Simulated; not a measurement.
How far is this Li2Zn from the hull?

Level of theory: DFT PBE, scalar-relativistic, plane waves, PAW. Settings: cutoff 420 eV, Γ-centred meshes spaced at most about 0.3 Å⁻¹, and about 0.25 Å⁻¹ or finer for metals (2π included), Gaussian smearing. No spin polarisation.

Energies over the elements count from the elements' standard structures at the same level, with no fitted energy shifts.

All energies are static (0 K, no zero-point motion).

The competitors are the elements and 4 reference phases of this chemical system (from databases or known types: Li3Zn, LiZn, LiZn13, LiZn3), relaxed at the same level; other known phases may be missing.

The candidate was reached from: ZrV2 type (Fd-3m).

```
Li Zn
1.0
     0.00000    3.60027    3.60027
     3.60027    0.00000    3.60027
     3.60027    3.60027    0.00000
Li Zn
4 2
Direct
  0.62500 0.62500 0.62500
  0.12500 0.62500 0.62500
  0.62500 0.62500 0.12500
  0.62500 0.12500 0.62500
  0.00000 0.00000 0.00000
  0.25000 0.25000 0.25000
```

Question: Into what would it decompose?

Answer: Its formation energy is 0.044 eV/atom. The lowest competing mixture at this composition is this:

```
phase      space group             source  share of atoms  ΔE_f (eV/atom)
   Li                -            element          0.3333         -0.0036
 LiZn  Fd-3m (No. 227)  Materials Project          0.6667          -0.220
```

The lowest database cell of Li (-0.0036) lies slightly below the reference, hence the non-zero entry.

The mixture lies at -0.148 eV/atom, and the candidate lies 192 meV/atom above it (191 meV/atom from unrounded values). The candidate matches no cell in the subsets of the Crystallography Open Database and the Materials Project at hand. It is metastable at best. Whether it is a true minimum wasn't tested by phonons. It has the cubic Laves (C15) type.
